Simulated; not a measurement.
Given:

InSe:
```cif
data_In4Se4
_chemical_formula_sum 'In4 Se4'
_space_group_name_H-M_alt 'P 1'
_space_group_IT_number 1
_cell_length_a 4.02826
_cell_length_b 4.02826
_cell_length_c 16.98939
_cell_angle_alpha 90.000
_cell_angle_beta 90.000
_cell_angle_gamma 120.000
loop_
_space_group_symop_operation_xyz
  'x, y, z'
loop_
_atom_site_label
_atom_site_type_symbol
_atom_site_fract_x
_atom_site_fract_y
_atom_site_fract_z
_atom_site_occupancy
In1 In 0.00000 0.00000 0.58208 1
In2 In 0.00000 0.00000 0.41792 1
In3 In 0.33333 0.66667 0.91792 1
In4 In 0.33333 0.66667 0.08208 1
Se1 Se 0.66667 0.33333 0.84365 1
Se2 Se 0.66667 0.33333 0.15635 1
Se3 Se 0.33333 0.66667 0.65634 1
Se4 Se 0.33333 0.66667 0.34366 1
```

This is the r²SCAN+D4-relaxed structure.

All from r²SCAN+D4 (plane waves, PAW), unless another level is named. Give the Bader charges.

In +0.77, Se -0.77 e.

Space group P-6m2. The first step of the workflow began from a Materials Project structure, measured or hypothetical; the Crystallography Open Database copy checked does not list it. It is not the phase usual at ambient conditions (space group No. 194). The r²SCAN+D4 relaxation kept the symmetry of its start; its stability against distortions is not shown here.

Potentials: the later of the program's two PAW sets.
